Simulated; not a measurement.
YZn₅: competing structures

Computed with DFT PBE, scalar-relativistic, plane waves, PAW. All cells share a 420 eV cutoff and Γ-centred k meshes spaced at most about 0.3 Å⁻¹ (about 0.25 or finer for metals, 2π included). No spin polarisation.

Energies over the elements count from the elements' standard structures at the same level, with no fitted energy shifts.

Temperature and zero-point effects are left out. Only the structures computed here compete, so a lower one can exist.

Invented guesses and database cells were relaxed alike, and ends that match in structure were merged. ΔE counts from the first row. Coordination counts all near atoms (those within 1.25 times the shortest distance at each site; a plus sign parts nearer from farther groups; a slash parts the counts of unlike sites). The ends were matched against large subsets of the Crystallography Open Database and the Materials Project, so a missing match doesn't prove that a structure is unreported.

```json
{"#": "1", "reached from": "a cell as deposited in COD", "type and space group": "CaCu5, P6/mmm (No. 191)", "atoms": "6", "Å³/atom": "17.1", "coordination": "Y 6+12, Zn 8/6+6", "ΔE (meV/atom)": "0", "gap on mesh (eV)": "0.00", "in databases": "COD"}
{"#": "2", "reached from": "random cell", "type and space group": "P6/mmm (No. 191)", "atoms": "6", "Å³/atom": "17.7", "coordination": "Y 14, Zn 3+7/12+2", "ΔE (meV/atom)": "43", "gap on mesh (eV)": "0.00", "in databases": "no match"}
{"#": "3", "reached from": "Be5Au type (F-43m)", "type and space group": "F-43m (No. 216)", "atoms": "6", "Å³/atom": "17.7", "coordination": "Y 16, Zn 6+6/16", "ΔE (meV/atom)": "149", "gap on mesh (eV)": "0.00", "in databases": "no match"}
{"#": "4", "reached from": "Hf5Pb type (P4/mmm)", "type and space group": "P4/mmm (No. 123)", "atoms": "6", "Å³/atom": "17.6", "coordination": "Y 14, Zn 5+8/10+4/9+5", "ΔE (meV/atom)": "178", "gap on mesh (eV)": "0.00", "in databases": "no match"}
```

The lowest: Space group P6/mmm (No. 191), hexagonal, a = 5.322 Å, c = 4.191 Å. Around Y lie 6 Zn at 3.07 Å and 12 Zn at 3.39 Å; Zn on a site of symmetry mmm is surrounded by 8 Zn at 2.60–2.66 Å and 4 Y at 3.39 Å; Zn on a site of symmetry -6m2 is surrounded by 6 Zn at 2.60 Å, 3 Zn at 3.07 Å and 3 Y at 3.07 Å. Its energy over the elements is −0.30 eV/atom. It is a structure that the Crystallography Open Database (COD) lists.

```
Y Zn
1.0
     5.32152    0.00000    0.00000
    -2.66076    4.60857    0.00000
     0.00000    0.00000    4.19061
Y Zn
1 5
Direct
  0.00000 0.00000 0.00000
  0.50000 0.00000 0.50000
  0.50000 0.50000 0.50000
  0.00000 0.50000 0.50000
  0.33333 0.66667 0.00000
  0.66667 0.33333 0.00000
```

The second: Space group P6/mmm (No. 191), hexagonal, a = 4.322 Å, c = 6.551 Å. Y is surrounded by 14 Zn at 3.11–3.28 Å; Zn on a site of symmetry 3m is surrounded by 3 Zn at 2.50 Å, 4 Zn at 2.83–2.87 Å and 3 Y at 3.11 Å; Zn on a site of symmetry 6/mmm is surrounded by 12 Zn at 2.87 Å and 2 Y at 3.28 Å. Counting all near atoms, the first has Y 6+12, Zn 8/6+6 and the second has Y 14, Zn 3+7/12+2. Cells relaxed within their symmetry can be saddle points. Some types were kept out of the candidates beforehand, so the set may lack a known form.
